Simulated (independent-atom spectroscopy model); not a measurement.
**Simulated characterisation of NdGe₂Pd₂**

Density 8.82 g/cm³ (from a DFT-relaxed cell); formula mass 502 g/mol; mass fractions Nd 28.7 %, Ge 28.9 %, Pd 42.4 %.

**Neutron scattering length density.** Calculated from tabulated bound coherent scattering lengths (real part) and cross sections, with absorption scaled as 1/v; nuclear scattering only.

Wavelength 2.5 Å.

```
Scattering length density                                : 3.79 × 10⁻⁶ Å⁻²
Critical q                                               : 0.0138 Å⁻¹
Absorption coefficient                                   : 1.01 cm⁻¹
Incoherent coefficient                                   : 0.103 cm⁻¹
N × coherent cross section (no crystal structure)        : 0.350 cm⁻¹
1/e length, absorption and incoherent                    : 8.98 mm
X-ray scattering length density at Cu Kα (rₑNΣf₁, Henke) : 62.9 × 10⁻⁶ Å⁻²
```

**Ion backscattering.** Simulated ion backscattering from a thin film (Rutherford cross sections with L'Ecuyer screening, mean atomic weights, no energy loss or resonances); ideal resolution, and atoms about as light as the ion give no peak.

Conditions: 1 MeV ⁴He ions, scattering angle 160°.

```
energy (keV)  assignment  relative intensity  kinematic factor  cross section (b/sr)
         807          Ge                48.6            0.8073                  5.55
         864          Pd               100.0            0.8642                  11.4
         898          Nd                84.6            0.8979                  19.3
```

Timing: one of the runs behind this (5 atoms in its input) needed 0.01 s of wall time on one thread of Intel Xeon at 2.6 GHz. The host was shared with other jobs, which can slow a run.
